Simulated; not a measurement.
## RaSi2: competing structure types

Computed with an electronic-structure code (plane waves, PAW, 600 eV cutoff): PBEsol, scalar-relativistic, spin polarisation where moments were expected, Gaussian smearing of 0.05 eV.

3 relaxed cells of RaSi2 are compared, each from another structure type and at zero pressure. Energies are at 0 K and, with meshes that differ between cells, good to about 5 meV/atom.

```csv
start,final group,ΔE (meV/atom),V (Å³/atom),gap (eV),B0 (GPa),unlike neighbours of Ra,their mean distance (Å)
substituted BaSi2 cell (P-3m1),P-3m1,0,25.96,metal,50,12,3.61
AlB2-type,P6/mmm,21,25.69,metal,57,12,3.55
fluorite‡,Fm-3m,1214,33.09,metal,30,8,3.18
```

Unlike neighbours are counted within 20 % of the shortest unlike distance from the first Ra site.

The lowest is the substituted BaSi2 cell (P-3m1) start (final group P-3m1), 21 meV/atom under the AlB2-type start (final group P6/mmm); for scale, kT at 300 K is 26 meV.

The candidates were built on structure types; other structures may lie lower still. ‡ The elastic check found it unstable, so the cell may be held only by its symmetry; for metals the mesh of that check is too coarse to be sure. No mark: no distortion tried lowers the energy by 0.5 meV/atom or more (2 in metals), or none was tried. Spin–orbit coupling is left out, which matters for the heaviest elements here. All functionals run on datasets generated with PBE. In RaSi2 the metal gives fewer electrons than the anions want; such holes in the anion p band tend to pair the anions or to polarise, which a symmetric cell run without spin polarisation may not show, so these metals and their energies are less sure.

All runs used the PAW datasets of the set soft_2.

Wall-clock times with 3 atoms in the input, where recorded: PBEsol single point (7 runs), 1.5 to 16 s each; PBEsol fixed-volume relaxation (8 runs), 3.5 to 15 s each. They ran on 4 threads of Arm Neoverse V1 or Arm Neoverse V2. Launch command: `dft run input.yaml --threads 4 --pin off --max-ram 4096MiB --backend cpu --events-out ev --progress --plain --runs-dir out`. The times give a sense of scale, and aren't a controlled comparison. The hosts were shared, and the program was a development build.
